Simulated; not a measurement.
A run. Input:

Input:
```yaml
crystal:
  lattice:
    - [0.0, 2.5855836065, 2.5855836065]
    - [2.5855836065, 0.0, 2.5855836065]
    - [2.5855836065, 2.5855836065, 0.0]
  atoms:
    - { symbol: Gd, position: [0.0, 0.0, 0.0], spin: 8.05 }
kpoints:
  mp_grid: { grid: [14, 14, 14] }
hamiltonian:
  xc: r2scan
  pseudopotentials: { kind: paw }
magnetization: { spin_polarized: true }
scf:
  occupations: { method: gaussian, width: 0.1 }
checkpoint: { read: metal.run }
output: { bader: true, populations: true }
```

Output (shortened):

```
Gd: projections on atomic orbitals take those of the free atom [Kr 4d10] 4f7 5s2 5p6 5d1 6s2, of charge +0.00 (hamiltonian.pseudopotentials.projection_atoms) …
Pseudopotential: Gd, paw, valence charge 18
Functional definition: r2SCAN
Crystal: 1 atoms, lattice volume = 34.571 Å³
Basis set: ecut = 500 eV, 893 PW (Γ), exchange–correlation on 108×108×108 points (64 copies of the dense FFT grid, shifted against one another)
Bands: 22, of which v1, the nominal top of the filled ones, is band 9 counted from 1 (8 counted from 0)
Symmetry: 48 space group operations
Space group: Fm-3m (ITA 225), of the structure as read, at distance tolerance 3.3e-5 Å
k-points: 104 of 2744
Stability of the state it starts from, as read at its close in the collinear treatment (another_mixer)
Starting moments: Σ|m| = 8.05 μB on 1 of 1 site; this step starts from the density that it was given
iter 1 solved again at ethr=4.59e-9 eV; its pass at ethr=3.10e-3 eV (dr2=8.26e-7 eV) is discarded
SCF iter   1: F=—  HF=-9346.172123 eV  |F-HF|=—  |Δ(HF+E_count)|=         —  Δρ=5.62e-8 (↑3.25e-8 ↓5.62e-8)  dr2=3.86e-13  dr2_τ=5.36e-13  dr2_m=2.83e-13  M=8.085 μB ∫|m|=8.089 μB  β_m=1.20  ethr=4.59e-9  ⟨swp⟩=3.9  Hψ=35168  notcnv=0
preconditioner: auto → Kerker (q_TF=auto, 2.447 Å⁻¹)
spin=Collinear: Kerker preconditioning applied to the charge; magnetization (m = ρ↑ − ρ↓) channel mixes plain (no charge-response kernel on spin).
SCF iter   2: F=-9346.172123 eV  HF=-9346.172123 eV  |F-HF|=0.00e0  |Δ(HF+E_count)|=   6.88e-9  Δρ=5.03e-8 (↑5.03e-8 ↓2.64e-8)  dr2=7.36e-13  dr2_τ=3.46e-13  dr2_m=3.13e-13  M=8.085 μB ∫|m|=8.089 μB  ethr=1.00e-12  ⟨swp⟩=5.9  Hψ=14248  notcnv=0
SCF 1 converged in 2 iterations: F = -9346.172123 eV  dr2 = 7.36e-13
Stability not checked (another_mixer)
SCF converged after 2 iterations
Magnetization: 8.0853 μB (13.0427 up, 4.9573 down)
Absolute magnetization: 8.0891 μB (∫|ρ↑−ρ↓|, with the PAW one-centre terms)
Spin contamination: 0.0294 ħ² per cell (⟨S²⟩ above its minimum at these occupations)
Per-site moments (μB) at R_I (Å): [(7.682443138474052, 1.508334053721759)]
Free energy (F): -9346.172123 eV
Harris-Foulkes:  -9346.172123 eV  (|F-HF|=0.00e0)
Internal energy: -9346.164956 eV  (E = F + TS)
E sigma→0 (E₀):  -9346.168539 eV
Entropy (-TS):   -0.007167 eV (-7.167 meV/atom)
Fermi energy:    11.650519 eV
--- Per-component energies (eV) ---
  E_band       = -59.287335
  E_kinetic    = 402.891653
  E_local      = -2159.853872  (includes V_loc(G=0)·N_el)
  E_nonlocal   = 283.767222
  E_hartree    = 887.903284
  E_xc         = -225.373686
  E_vxc        = -282.734424  (∫ρ·V_xc dr)
  E_paw        = -6467.581856  (= ΣΔE_a)
  E_vpaw       = -94.528341  (= ΣTr[D̂ρ^β])
  E_aug_tail   = 0.000000  (compensation charges beyond the density's cutoff)
  E_vtau       = 15.363808  (kinetic-family band-sum trace: ∫τ·v_τ [+ j·A + Jᵃ·Aᵃ] dr)
  E_ewald      = -2068.257027
  E_core_change = 0.339325  (= ΣΔE_core)
  E_smearing   = -0.007167  (= −TS)
  E_closure    =  0.000000  (closes the sum)
  Σ components = -9346.172123   (vs F -9346.172123, Δ=0.00e0)
  [band-id]    e_kinetic+e_local+e_nonlocal+2·e_hartree+e_vxc+e_vpaw+e_augmentation_tail+e_vtau = -59.287386   (vs E_band -59.287335, Δ=-5.08e-5)
--- Band table (eV; the first three rows and the last of 208) ---
  k-point 0 ↑: bands = ["-35.5800", "-12.0013", "-12.0013", "-12.0013", "5.8752", "5.9829", "5.9829", "5.9829", "6.0644", "6.0644", "6.0644", "6.0999", "12.8018", "12.8018", "12.8018", "15.2453", "15.2453", "20.1767", "24.3692", "24.3692", "24.3692", "26.5996"]
  k-point 1 ↑: bands = ["-35.5773", "-12.0342", "-12.0055", "-12.0055", "5.8790", "5.9807", "5.9857", "5.9857", "6.0591", "6.0591", "6.0646", "6.2381", "12.6419", "12.8714", "12.8714", "15.1759", "15.1759", "20.4989", "23.6705", "24.6372", "24.6372", "27.4756"]
  k-point 2 ↑: bands = ["-35.5697", "-12.1252", "-12.0172", "-12.0172", "5.8896", "5.9776", "5.9932", "5.9932", "6.0449", "6.0449", "6.0651", "6.6300", "12.2601", "13.0380", "13.0380", "15.0459", "15.0459", "21.2717", "22.6889", "25.3904", "25.3904", "28.5321"]
  k-point 103 ↓: bands = ["-31.6102", "-9.5998", "-9.5085", "-9.3586", "11.0616", "12.8653", "13.0139", "13.0885", "13.2068", "13.2068", "13.3488", "13.3595", "13.4819", "14.0025", "15.6834", "19.1576", "20.8993", "21.1419", "21.2438", "24.1347", "30.1217", "30.2325"]
--- Löwdin populations: 1 site ---
  site symbol       q [e]    m [muB]
     0     Gd     17.9237     8.0486
  spilling = 0.004241 (of n_electrons = 18.000000)
--- Bader charges: 1 site ---
  site symbol  charge [e]  shift [e] shared [e]    m [muB]
     0     Gd      0.0071     0.0000     0.0000     8.0811
  maxima off the nuclei: 2, with 0.0071 electrons
  on the straight line to a nucleus their density falls by 2.4e-4 of itself; PAW files or a low cutoff
  can make one that falls by little (a run on other files and one at a higher cutoff tell): if they did, read the shared
  charge, to which what the maxima have on the atom's side is counted
  shift: an alarm, by how much a part of what the PAW files miss would move the charge. Where it is large, compare
  with a run on PAW files of another source; a small one proves nothing
  estimated error of the sums over rays = 4.0e-5 e
```

Cost: around 17 core-seconds (rough) on shared cores.

The cell is a constructed one: a structure type filled with these elements; the Crystallography Open Database copy checked does not list it. It is not the phase usual at ambient conditions (space group No. 194). The cell was relaxed with r²SCAN under the symmetry of its start; whether a distortion lowers the energy is not shown. Spin order of the final state: ferromagnetic, chosen from 3 collinear starts compared on coarse meshes (ties went to the first, and starts can fall back to one state), not a proven ground state. Caveat: open 4f shells can settle in a state that is not the lowest. Other orbital occupations within this spin state were not tried. No Hubbard U is applied. Spin–orbit coupling is left out wherever it is not named.

Potentials: the later of the program's two PAW sets.

The program is a plane-wave DFT code.
